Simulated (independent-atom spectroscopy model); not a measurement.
# Sr₂LiLaTi₄O₁₂: electron backscattering and penetration

Material: Sr₂LiLaTi₄O₁₂, density 4.843 g/cm³ (from a DFT-relaxed cell). Monte Carlo simulation with 6000 electron tracks, free-atom Dirac elastic cross sections and the Joy-Luo stopping power; no straggling, secondaries or channelling.

Input settings:

```yaml
task: "sem"
elements: ["Sr", "Li", "La", "Ti", "O"]
counts: [2, 1, 1, 4, 12]
density: 4.843   # g/cm^3
beam_energy: [7, 10, 30]   # keV
tilt: 70   # deg
```

Beam tilt 70° from the normal.

```tsv
beam (keV)	backscatter coefficient	mean exit energy / beam energy	depth holding 99 % of tracks (nm)	median deposition depth (nm)	radius holding 90 % of exits (nm)
7	0.55	0.78	280	67	190
10	0.56	0.79	500	130	330
30	0.57	0.81	3200	830	2000
```

Run: 1.2 s of CPU time on 1 thread of Intel(R) Xeon(R) Processor @ 2.60GHz (shared host), peak memory 0.87 GiB.
